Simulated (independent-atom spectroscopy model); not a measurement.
Calculated thin-foil intensities (RBEB ionisation, xraylib yields and rates) for an ideal detector. Only a fixed set of main lines is modelled (Kα, Kβ; from Sc Lℓ, Lη, Lα, Lβ1-4,6,15, Lγ1-3; from Gd Mα and Mβ, which are rough), and Siegbahn partners within 80 eV are merged at their weighted mean. Lines under 0.5 % are left out. Conditions: 200 keV beam, spectrum up to 20 keV.

Task: Which composition gives this spectrum?

```
energy (keV)  relative intensity
       1.740                52.2
       1.836                 1.4
       1.837               100.0
       1.901                31.0
       1.902                 2.5
       1.996                0.74
       2.166                66.0
       2.257                23.7
       2.329                 5.4
       2.367                 1.6
       2.462                0.59
       2.664                0.81
       7.604                 1.9
       8.646                40.0
       9.845                 2.5
      10.010                17.0
      10.159                 3.1
      10.274                 7.2
      11.685                 3.2
      12.050                 1.4
      16.521                10.7
      16.615                20.3
      18.617                 5.1
      18.952                0.76
```

In this model the signal per atom, relative to the largest, is 0.522 for the peak at 1.740, 1.00 for the peak at 1.837, 0.660 for the peak at 2.166.

A. Nb₂SiRe₂
B. NbSiRe
C. Nb₂SiRe
D. Nb₂Si₂Re

Result: B. Assignments: 1.740 Si Kα1,2, 1.836 Si Kβ1,3, 1.837 Re Mα1,2, 1.901 Re Mβ, 1.902 Nb Lℓ, 1.996 Nb Lη, 2.166 Nb Lα1,2, 2.257 Nb Lβ1, 2.329 Nb Lβ3,4, 2.367 Nb Lβ2,15, 2.462 Nb Lγ1, 2.664 Nb Lγ2,3, 7.604 Re Lℓ, 8.646 Re Lα1,2, 9.845 Re Lβ4, 10.010 Re Lβ1, 10.159 Re Lβ3, 10.274 Re Lβ2,15, 11.685 Re Lγ1, 12.050 Re Lγ2,3, 16.521 Nb Kα2, 16.615 Nb Kα1, 18.617 Nb Kβ1,3, 18.952 Nb Kβ2. Intensity over signal per atom gives Si 52.2/0.522 ≈ 100, Re 100.0/1.00 ≈ 100, Nb 66.0/0.660 ≈ 100, in the ratio 1 : 1 : 1.
